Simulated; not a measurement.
Relaxed In2Se3 (space group P-3m1):

```yaml
crystal:
  lattice:
    - [3.42532, -1.97772, 0.00000]
    - [3.42532, 1.97772, 0.00000]
    - [-0.00237, 0.00000, 9.54160]
  atoms:
    - { symbol: In, position: [0.66666, 0.66666, 0.80521] }
    - { symbol: In, position: [0.33334, 0.33334, 0.19479] }
    - { symbol: Se, position: [0.00000, 0.00000, 0.00000] }
    - { symbol: Se, position: [0.66677, 0.66677, 0.33410] }
    - { symbol: Se, position: [0.33323, 0.33323, 0.66590] }
```

These are r2SCAN+rVV10 (plane waves to 500 eV, PAW, scalar-relativistic) values and carry that method's errors. k mesh 8×8×3 (Γ-centred), Fermi-Dirac smearing 0.05 eV. As the smearing reaches across the gap at some points, energies and forces of such displacements shift with the k mesh and the smearing. In2Se3 was relaxed with its symmetry unable to fall. The relaxation of In2Se3 began in P-1 and ended in this group. This structure of In2Se3 comes from the Materials Project and wasn't matched to a measured cell, so whether it has been observed is unchecked; the measured ambient cells at hand have space group No. 160.

One atom of the cell was then moved (with its periodic images), all else fixed, and the forces (eV/Å) came out as:

```tsv
atom	Fx	Fy	Fz
In1	-0.006	0.000	-2.243
In2	0.001	0.000	-0.443
Se3	0.005	0.000	5.062
Se4	-0.001	0.000	-0.306
Se5	0.001	0.000	-2.069
```

Which atom was moved, and by which vector (Å)?

Se3, by (0.00, 0.00, -0.88), 0.88 Å in all.

(For displaced atoms, the force is minus the slope of the energy, and its curvature is a force constant, which sets phonon frequencies.)
